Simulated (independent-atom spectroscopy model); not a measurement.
**X-ray reflectivity of CaF₂ / SrTiO₃**

Calculated: specular X-ray reflectivity by Parratt recursion with Névot-Croce roughness and Henke factors; no beam divergence or background; θ is the grazing angle of incidence, not 2θ. Photon energy 6930.3 eV; layers from the top.

```csv
layer,density (g/cm³),thickness (nm),roughness of its top (nm)
CaF₂,2.95,4.59,0.38
SrTiO₃,5.12,substrate,0.31
```

| θ (°) | log₁₀ R |
| --- | --- |
| 0.1 | -0.01 |
| 0.15 | -0.02 |
| 0.2 | -0.03 |
| 0.25 | -0.05 |
| 0.3 | -0.08 |
| 0.35 | -0.19 |
| 0.4 | -0.99 |
| 0.45 | -1.62 |
| 0.5 | -2.18 |
| 0.55 | -2.78 |
| 0.6 | -3.44 |
| 0.65 | -3.69 |
| 0.7 | -3.42 |
| 0.75 | -3.21 |
| 0.8 | -3.10 |
| 0.85 | -3.04 |
| 0.9 | -3.03 |
| 0.95 | -3.04 |
| 1 | -3.07 |
| 1.05 | -3.12 |
| 1.1 | -3.18 |
| 1.15 | -3.26 |
| 1.2 | -3.35 |
| 1.25 | -3.46 |
| 1.3 | -3.58 |
| 1.35 | -3.72 |
| 1.4 | -3.89 |
| 1.45 | -4.07 |
| 1.5 | -4.30 |
| 1.55 | -4.56 |
| 1.6 | -4.88 |
| 1.65 | -5.27 |
| 1.7 | -5.57 |
| 1.75 | -5.48 |
| 1.8 | -5.22 |
| 1.85 | -5.01 |
| 1.9 | -4.87 |
| 1.95 | -4.77 |
| 2 | -4.71 |
| 2.05 | -4.68 |
| 2.1 | -4.67 |
| 2.15 | -4.68 |
| 2.2 | -4.71 |
| 2.25 | -4.76 |
| 2.3 | -4.82 |
| 2.35 | -4.90 |
| 2.4 | -5.00 |
| 2.45 | -5.12 |
| 2.5 | -5.26 |
| 2.55 | -5.43 |

The reflectivity stays below one half from 0.4° on. Away from its ends the grid shows 2 minima deeper than 0.02 in log₁₀ R, and log₁₀ R is -5.4 at 2.55°.
